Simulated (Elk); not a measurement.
# RbBi: levels along high-symmetry lines

```
Rb Bi
1.0
     4.68527    0.00000    0.00000
     0.00000    4.68527    0.00000
     0.00000    0.00000    3.85888
Rb Bi
1 1
Direct
  0.50000 0.50000 0.50000
  0.00000 0.00000 0.00000
```

Atom numbers follow the list: Rb1, Bi2.

The cell is the one relaxed in the Materials Project (mp-1066029), not relaxed further here; entries there can be hypothetical.

No spin–orbit coupling, which matters for the heavy atoms here.

Method: DFT, PBE, all-electron APW+lo, Dirac cores, scalar-relativistic bands in Elk 11.2.3 with local patches.

Sampling and basis: a Γ-centred 6×6×8 k mesh, Fermi–Dirac smearing of 0.0544 eV, R·Kmax = 8 on the mean sphere radius, lmax = 10, no spin polarisation; local orbitals for empty d or f shells were added to the species files; no run of a second program bears this one out, and levels, gaps and moments can depend on Elk's basis and start.

Points in fractions of the reciprocal vectors of this cell: Γ (0, 0, 0), X (0, 0.5, 0), M (0.5, 0.5, 0), Z (0, 0, 0.5), R (0, 0.5, 0.5), A (0.5, 0.5, 0.5). The path joins them by straight lines in the order Γ–X–M–Γ–Z–R–A–Z–X; legs that retrace an earlier one aren't tabulated. Energies are in eV from the Fermi level.

(1) Is there a gap?

(2) List the levels between -5 and 5 eV at the symmetry points.

## Answers

(1) none: bands cross the Fermi level, a metal.

(2) 
Γ: 0.33 (×2), 2.25, 2.38, 2.79, 4.10
X: -2.19, 0.05, 2.31, 4.14, 4.54
M: -1.16 (×2), 2.53, 2.77
Z: -2.37, 0.63 (×2), 4.52
R: -1.62, -0.58, 1.22, 2.83, 3.99, 4.83
A: -1.80, -1.03 (×2), 4.85 (×2)

Run time: the Elk run behind this (2 atoms in its input) took 87 s on one thread of Arm Neoverse V2. Launch command: `OMP_NUM_THREADS=1 elk`. The host was shared, so the time is rough.
